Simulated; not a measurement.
Ge:
```
Ge
1.0
    5.64853     0.00000     0.00000
    0.00000     5.64853     0.00000
    0.00000     0.00000    27.00000
Ge
4
Direct
  0.79620   0.50000   0.50514
  0.20380   0.50000   0.50514
  0.50000   0.79620   0.49486
  0.50000   0.20380   0.49486
```
The layer is periodic in x and y and isolated along z.

Relaxed with r²SCAN+D4.

Question: All from plane-wave PAW r²SCAN+D4, unless another level is named. Give the electronic character.

Answer: metallic.

Question: What about the work function?

Answer: 4.77 eV.

Space group P-4m2. The layer was typed in or built on a layer type; whether it exists free-standing was not checked. The r²SCAN+D4 relaxation kept the symmetry of its start; whether a distortion lowers the energy is not shown.

Potentials: the later of the program's two PAW sets.
